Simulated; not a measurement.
Starting cell, Mg2Sn (antifluorite type, space group Fm-3m):

```
Mg2Sn
1.0
    0.00000     3.37302     3.37302
    3.37302     0.00000     3.37302
    3.37302     3.37302     0.00000
Sn Mg
1 2
Direct
  0.00000   0.00000   0.00000
  0.25000   0.25000   0.25000
  0.75000   0.75000   0.75000
```

Scan: atom 1 (Sn, nearest neighbour Mg at 2.921 Å; its periodic images, 4.8 Å or more away, move with it) is displaced along Cartesian x, direction (1.000, 0.000, 0.000) in Cartesian axes, by s. The other atoms stay.

Level of theory: PBEsol (plane waves to 420 eV, PAW, scalar-relativistic). k mesh 10×10×10 (Γ-centred), Fermi-Dirac smearing 0.05 eV. The energy includes the smearing's −TS. With partly filled bands, energies and forces of such displacements shift with the k mesh and the smearing. At this level the bands of Mg2Sn touch or barely overlap; measurements give the solid a gap. Mg2Sn was relaxed with its symmetry unable to fall. The zero of ΔE is the undisplaced structure. The last digit holds for this mesh only.

```tsv
s (Å)	ΔE (meV/cell)
-0.880	1541.3
-0.704	1046.1
-0.528	612.9
-0.352	279.6
-0.176	withheld
0.000	0.0
0.176	withheld
0.352	279.6
0.528	612.9
0.704	1046.1
0.880	1541.3
```

Question: Fit an even polynomial form (powers 2, 4, 6) to the given rows and predict ΔE at s = 0.176.

Answer: Least squares on the 9 given rows: ΔE = (2302)·s² + (-357.8)·s⁴ + (-58.53)·s⁶, in meV/cell with s in Å; root-mean-square residual 0.23 meV/cell. At 0.176 the fit gives 71.0 meV/cell; the calculation gives 71.0 meV/cell, the same to the digits shown. The quadratic term alone would give 71.3 meV/cell.

(For displaced atoms, the force is minus the slope of the energy, and its curvature is a force constant, which sets phonon frequencies.)
